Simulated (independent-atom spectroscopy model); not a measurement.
## Data sheet for Ce₂MnN₃ from an independent-atom model

Density 7.784 g/cm³ (from a cell in the Crystallography Open Database); formula mass 377 g/mol; mass fractions Ce 74.3 %, Mn 14.6 %, N 11.1 %.

**Photoelectron survey.** Peak areas are calculated for a homogeneous solid (computed cross sections, dipole angular factors, TPP-2M paths, tabulated binding energies of the elements, no chemical shifts). The TPP-2M gap parameter is set to 0, which shortens the paths if the solid is an insulator. Listed are full shells bound by more than 14 eV, with kinetic energy above 150 eV and area above 1 % of the strongest (a doublet is listed only if both partners pass the cuts on binding and kinetic energy, and then whole if its stronger partner passes 1 %); Auger lines and the 2s levels of N, O and F are left out, and shallow levels are bands in real solids.

Conditions: photon energy 1486.7 eV, 54.7° between source and analyser.

```tsv
binding energy (eV)	assignment	relative intensity
17.0	Ce 5p3/2	3.1
19.8	Ce 5p1/2	1.5
37.8	Ce 5s	1.6
47.2	Mn 3p	4.5
82.3	Mn 3s	2.1
109.0	Ce 4d	43.3
206.5	Ce 4p3/2	17.7
223.2	Ce 4p1/2	8.5
291.0	Ce 4s	6.9
401.6	N 1s	13.9
638.7	Mn 2p3/2	19.1
649.9	Mn 2p1/2	9.8
769.1	Mn 2s	8.1
883.8	Ce 3d5/2	100.0
902.4	Ce 3d3/2	67.7
1187.0	Ce 3p3/2	27.2
1274.0	Ce 3p1/2	10.0
```

**Photon attenuation.** Mixture-rule values, computed from tabulated elemental coefficients (Elam et al. 2002): photoabsorption, coherent and incoherent scattering.

```tsv
hν (keV)	μ/ρ (cm²/g)	half-value layer (mm)	photo (%)	coherent (%)	incoherent (%)
2.6	1160	0.000768	99.5	0.5	0.0
5	224.7	0.00396	98.1	1.9	0.0
8.38	281.6	0.00316	98.9	1.0	0.0
10	177.1	0.00503	98.6	1.4	0.0
17.48	40.11	0.0222	96.4	3.4	0.2
48.4	12.59	0.0708	96.5	2.6	0.9
59.54	7.340	0.121	95.2	3.2	1.6
80	3.371	0.264	92.3	4.2	3.5
100	1.883	0.473	88.7	5.1	6.1
122.1	1.133	0.786	84.1	6.0	9.9
```

**Electron mean free paths.** Computed with TPP-2M (inelastic) and free-atom Dirac partial waves (elastic, transport); the effective attenuation length for overlayers is L = λ(1 − 0.738 ω) with albedo ω = λ/(λ + λ_tr). The TPP-2M gap parameter is set to 0, which shortens the paths if the solid is an insulator. Both formulas are extrapolated above 2 keV.

TPP-2M valence count per formula unit: 40; free-electron plasmon energy 26.2 eV.

| energy (eV) | inelastic λ (nm) | elastic (nm) | transport (nm) | albedo | attenuation length (nm) |
| --- | --- | --- | --- | --- | --- |
| 100 | 0.465 | 0.202 | 0.727 | 0.390 | 0.331 |
| 300 | 0.740 | 0.368 | 1.40 | 0.345 | 0.552 |
| 459 | 0.969 | 0.458 | 2.04 | 0.322 | 0.738 |
| 500 | 1.03 | 0.479 | 2.19 | 0.319 | 0.784 |
| 700 | 1.30 | 0.573 | 3.09 | 0.296 | 1.01 |
| 1000 | 1.68 | 0.700 | 4.63 | 0.267 | 1.35 |
| 2000 | 2.87 | 1.05 | 11.0 | 0.206 | 2.44 |
| 6540 | 7.54 | 2.23 | 59.2 | 0.113 | 6.91 |
